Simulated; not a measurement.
Input:

Input:
```yaml
crystal:
  lattice:
    - [3.9657921847, 0.0, 0.0]
    - [-1.9828960924, 3.4344767781, 0.0]
    - [0.0, 0.0, 34.0]
  periodic: [true, true, false]
  atoms:
    - { symbol: Si, position: [0.3333333333, 0.6666666667, 0.4896912672] }
    - { symbol: Si, position: [0.6666666667, 0.3333333333, 0.5103087328] }
    - { symbol: F, position: [0.3333333333, 0.6666666667, 0.4418248616] }
    - { symbol: F, position: [0.6666666667, 0.3333333333, 0.5581751384] }
kpoints:
  mp_grid: { grid: [12, 12, 1] }
basis: { xc_grid: 2 }
hamiltonian:
  xc: pbe
  pseudopotentials: { kind: paw }
scf:
  occupations: { method: gaussian, width: 0.01 }
relax:
  f_tol: 0.002
  max_steps: 80
  cell: { stress_2d_tol: 0.01 }
output:
  eigenvalues: true
```

Output (shortened):

```
Relaxation: its limit of steps is 80 (relax.max_steps)
Pseudopotentials: kind: paw
Pseudopotential: Si, paw, valence charge 4
Pseudopotential: F, paw, valence charge 7
Functional definition: PBE
Crystal: 4 atoms, lattice volume = 463.094 Å³
Basis set: ecut = 420 eV, 9137 PW (Γ), exchange–correlation on 54×54×480 points (8 copies of the dense FFT grid, shifted against one another)
Bands: 15, of which v1, the nominal top of the filled ones, is band 11 counted from 1 (10 counted from 0)
Symmetry: 12 space group operations
Space group: P-3m1 (ITA 164), of the structure as read, at distance tolerance 7.7e-5 Å
k-points: 19 of 144
Initial wavefunctions: pseudopotential atomic-orbital guess
Eigensolver: davidson
Functional: x = pbe(κ = 0.804, μ = 0.2195149727645171), c = pbe(β = 0.06672455060314922)
all-band conjugate gradients solve this SCF's bands
SCF 1 converged in 8 iterations: F = -2889.597022 eV  dr2 = 1.09e-11
relax step   1: F+E_penalty+E_count = -2889.59702194 eV  Δ(F+E_penalty+E_count) = +0.000e0 eV  max|allowed force component| = 1.921e-3 eV/Å  Δτ_max = 0.0000 Å  P = +0.017 N/m  Ω = 463.094 Å³  fix = [c, alpha, beta]  reactions: c +0.000 N/m  (8 SCF iters, dr2 …
density extrapolation: transplant  |δρ|_rms = 1.984e-2 e/Å³  SAD shift = 2.703e-4 e/Å³
Crystal: 4 atoms, lattice volume = 463.233 Å³
Basis set: ecut = 420 eV, 9161 PW (Γ), exchange–correlation on 54×54×480 points (8 copies of the dense FFT grid, shifted against one another)
Initial density: handed on by an earlier stage of this run
Initial wavefunctions: those handed on with the density
SCF 2 converged in 5 iterations: F = -2889.596975 eV  dr2 = 1.41e-10
relax step   2: F+E_penalty+E_count = -2889.59697494 eV  Δ(F+E_penalty+E_count) = +4.701e-5 eV  max|allowed force component| = 1.591e-3 eV/Å  Δτ_max = 0.0003 Å  P = +0.009 N/m  Ω = 463.233 Å³  energy of the carried Pulay correction = -4.978e-5 eV  fix = [c, …
Crystal: 4 atoms, lattice volume = 463.233 Å³
Initial wavefunctions: pseudopotential atomic-orbital guess (no wavefunctions were taken with the density)
SCF 3 converged in 7 iterations: F = -2889.597026 eV  dr2 = 6.94e-13
relax step   3: F+E_penalty+E_count = -2889.59702566 eV  Δ(F+E_penalty+E_count) = -5.072e-5 eV  max|allowed force component| = 1.605e-3 eV/Å  Δτ_max = 0.0000 Å  P = +0.010 N/m  Ω = 463.233 Å³  fix = [c, alpha, beta]  reactions: c +0.000 N/m  stress off target …
density extrapolation: transplant  |δρ|_rms = 1.983e-2 e/Å³  SAD shift = 2.307e-4 e/Å³
Crystal: 4 atoms, lattice volume = 463.424 Å³
SCF 4 converged in 6 iterations: F = -2889.596957 eV  dr2 = 6.76e-12
relax step   4: F+E_penalty+E_count = -2889.59695737 eV  Δ(F+E_penalty+E_count) = +6.829e-5 eV  max|allowed force component| = 3.145e-3 eV/Å  Δτ_max = 0.0002 Å  P = -0.008 N/m  Ω = 463.424 Å³  energy of the carried Pulay correction = -6.851e-5 eV  fix = [c, …
density extrapolation: transplant  |δρ|_rms = 1.983e-2 e/Å³  SAD shift = 1.295e-4 e/Å³
Crystal: 4 atoms, lattice volume = 463.348 Å³
SCF 5 converged in 5 iterations: F = -2889.596986 eV  dr2 = 6.36e-11
relax step   5: F+E_penalty+E_count = -2889.59698598 eV  Δ(F+E_penalty+E_count) = -2.861e-5 eV  max|allowed force component| = 3.836e-4 eV/Å  Δτ_max = 0.0001 Å  P =  0.000 N/m  Ω = 463.348 Å³  energy of the carried Pulay correction = -4.099e-5 eV  fix = [c, …
Crystal: 4 atoms, lattice volume = 463.348 Å³
SCF 6 converged in 7 iterations: F = -2889.597025 eV  dr2 = 4.12e-13
relax step   6: F+E_penalty+E_count = -2889.59702459 eV  Δ(F+E_penalty+E_count) = -3.862e-5 eV  max|allowed force component| = 3.985e-4 eV/Å  Δτ_max = 0.0000 Å  P = +0.000 N/m  Ω = 463.348 Å³  fix = [c, alpha, beta]  reactions: c +0.000 N/m  stress off target …
SCF converged after 7 iterations
Free energy (F): -2889.597025 eV
Harris-Foulkes:  -2889.597025 eV  (|F-HF|=6.82e-12)
Internal energy: -2889.597025 eV  (E = F + TS)
E sigma→0 (E₀):  -2889.597025 eV
Fermi energy:    -6.097432 eV
--- Per-component energies (eV) ---
  E_band       = -334.960364
  E_kinetic    = 494.786925
  E_local      = -22888.873743  (includes V_loc(G=0)·N_el)
  E_nonlocal   = 197.120803
  E_hartree    = 11147.824160
  E_xc         = -269.079521
  E_vxc        = -296.763166  (∫ρ·V_xc dr)
  E_paw        = -1426.367852  (= ΣΔE_a)
  E_vpaw       = -136.883633  (= ΣTr[D̂ρ^β])
  E_aug_tail   = 0.004132  (compensation charges beyond the density's cutoff)
  E_ewald      = 9854.988072
  E_smearing   =  0.000000  (= −TS)
  E_closure    = 0.000000  (closes the sum)
  Σ components = -2889.597025   (vs F -2889.597025, Δ=0.00e0)
--- Forces (eV/Å), atoms counted from 1 ---
  atom   1  Si     0.00000000     0.00000000     0.00039848
  atom   2  Si     0.00000000     0.00000000    -0.00039848
  atom   3  F      0.00000000     0.00000000    -0.00038332
  atom   4  F      0.00000000     0.00000000     0.00038332
  max |Σ_I F_I| component: 3.70e-17 eV/Å
--- 2D stress c σ (N/m, compression-positive) ---
        0.000350       0.000000       0.000000
        0.000000       0.000350       0.000000
        0.000000       0.000000       0.000000
  P = ½ c Tr σ = 0.0003 N/m
  The stress holds the Pulay correction. Without it, at fixed plane waves: P = -0.1947 N/m
  The stress includes an estimate of the error left by incomplete SCF convergence (largest component 0.0000 N/m; it does not cover the PAW one-centre terms).
--- Band table (eV; the first three rows and the last of 19) ---
  k-point 0: bands = ["-30.8485", "-30.8242", "-16.6519", "-13.6674", "-12.1867", "-11.5930", "-11.5930", "-11.4448", "-11.4448", "-6.4390", "-6.4390", "-5.7559", "-2.7767", "-2.7318", "-2.7318"]
  k-point 1: bands = ["-30.8469", "-30.8234", "-16.5914", "-13.6733", "-12.2038", "-11.6397", "-11.6074", "-11.4470", "-11.4321", "-7.0208", "-6.5593", "-5.4685", "-2.8947", "-2.4548", "-2.3194"]
  k-point 2: bands = ["-30.8426", "-30.8213", "-16.4131", "-13.6969", "-12.2513", "-11.7670", "-11.6454", "-11.4542", "-11.3978", "-7.9721", "-6.8314", "-5.1135", "-3.2225", "-1.7190", "-1.2808"]
  k-point 18: bands = ["-30.8166", "-30.8166", "-14.6036", "-14.6036", "-12.2801", "-12.2801", "-12.2199", "-11.6428", "-10.6700", "-10.6700", "-8.8951", "-2.0209", "-2.0209", "-0.2204", "-0.2164"]
  band table: 15 of 15 bands, residual norms ≤ 1.0e-3 eV
--- Relaxed structure (4 steps of the walk, 4 accepted, 2 SCFs on fresh bases) ---
  F+E_penalty+E_count = -2889.59702459 eV   max|allowed force component| = 3.985e-4 eV/Å   (the final SCF, on the basis selected at the relaxed cell)
to start a new deck from the relaxed geometry:
  cell:  # Å, volume = 463.3476 Å³
    - [3.9668766794366537, 2.8875375028037992e-11, 2.7324494636604148e-83]
    - [-1.9834383397433335, 3.4354159780577636, -4.22833004438771e-83]
    - [2.3426159878831176e-82, -2.833374249235338e-82, 34.0]
  atoms:
    - { symbol: Si, position: [0.3333333333333332, 0.6666666666666665, 0.48969859820275735] }
    - { symbol: Si, position: [0.6666666666666665, 0.3333333333333333, 0.5103014017972427] }
    - { symbol: F, position: [0.3333333333333332, 0.6666666666666665, 0.44183107297814717] }
    - { symbol: F, position: [0.6666666666666665, 0.3333333333333333, 0.5581689270218528] }
```

Cost: around 110 core-seconds (rough) on shared cores.

The layer was typed in or built on a layer type; whether it exists free-standing was not checked. Symmetry was held in the PBE relaxation; whether a distortion lowers the energy is not shown.

Potentials: the later of the program's two PAW sets.

The program is a plane-wave DFT code.
